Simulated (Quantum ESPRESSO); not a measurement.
Field gradients of KNaMg2F6 from a PBE PAW density (pw.x of a modified build of Quantum ESPRESSO, JTH datasets) with the all-electron reconstruction of Petrilli and co-workers, 30 Ha, k-mesh 6×6×3 through Γ:

```xyz
10
Lattice="4.0076 0.0000 0.0000 0.0000 4.0076 0.0000 0.0000 0.0000 7.9949" Properties=species:S:1:pos:R:3 pbc="T T T"
K      2.0038     2.0038     3.9974
Na     2.0038     2.0038     0.0000
Mg     0.0000     0.0000     1.9718
Mg     0.0000     0.0000     6.0231
F      2.0038     0.0000     1.9469
F      2.0038     0.0000     6.0480
F      0.0000     2.0038     1.9469
F      0.0000     2.0038     6.0480
F      0.0000     0.0000     0.0000
F      0.0000     0.0000     3.9974
```
The cell comes from the Materials Project (a computed structure). It is KNaMg2F6 in P4/mmm; whether this form has been observed was not checked. Stability against distortions was not tested.

Vzz is the sum of three terms, each taken along its main axis: the smooth valence density, the ions (nucleus and frozen core) with the augmentation charges of all other spheres, and the all-electron minus smooth density in the atom's own sphere. The split hangs on the datasets.  Cores are frozen. Against all-electron runs on small test molecules, this scheme's |Vzz| missed by −6 to +4 % (−29 % in KF) on F.

```
site                   smooth valence density  ions and other spheres  own sphere  Vzz (a.u.)
---------------------  ----------------------  ----------------------  ----------  ----------
F1 (atoms 5, 6, 7, 8)                  -0.156                   0.235           …           …
F2 (atom 9)                            -0.220                   0.294           …           …
F3 (atom 10)                           -0.091                   0.177           …           …
```

Some entries are withheld; supply them.


- F1 (atoms 5, 6, 7, 8), own sphere: 0.349
- F1 (atoms 5, 6, 7, 8), Vzz (a.u.): 0.428
- F2 (atom 9), own sphere: 0.308
- F2 (atom 9), Vzz (a.u.): 0.382
- F3 (atom 10), own sphere: 0.398
- F3 (atom 10), Vzz (a.u.): 0.484
